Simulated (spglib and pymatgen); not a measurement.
Space group P-3m1 (No. 164); a = b = 3.729 Å, c = 5.894 Å, α = β = 90.00°, γ = 120.00°

| atom | site | symmetry | x | y | z |
|---|---|---|---|---|---|
| Gd | 2d | 3m. | 0.3333 | 0.6667 | 0.2479 |
| O | 1a | -3m. | 0.0000 | 0.0000 | 0.0000 |
| O | 2d | 3m. | 0.6667 | 0.3333 | 0.3543 |

All Gd atoms are moved by 0.15 Å along [111], the rest is kept.

**Question.** Which space group has the crystal after this change?

**Answer.** Triclinic, point group 1 (order 1, from 12), Pearson symbol aP5. Sites in one of the equivalent settings:

Space group P1 (No. 1); a = b = 3.7285 Å, c = 5.8941 Å, α = β = 90.00°, γ = 120.00°

```
atom  site  symmetry       x       y       z
----  ----  --------  ------  ------  ------
Gd      1a         1  0.6882  0.3548  0.7736
Gd      1a         1  0.3548  0.6882  0.2694
O       1a         1  0.0000  0.0000  0.0000
O       1a         1  0.6667  0.3333  0.3543
O       1a         1  0.3333  0.6667  0.6457
```

Coordinates from mp-20470 of the Materials Project (computed, not measured). Analysis: spglib and pymatgen, 0.01 Å.
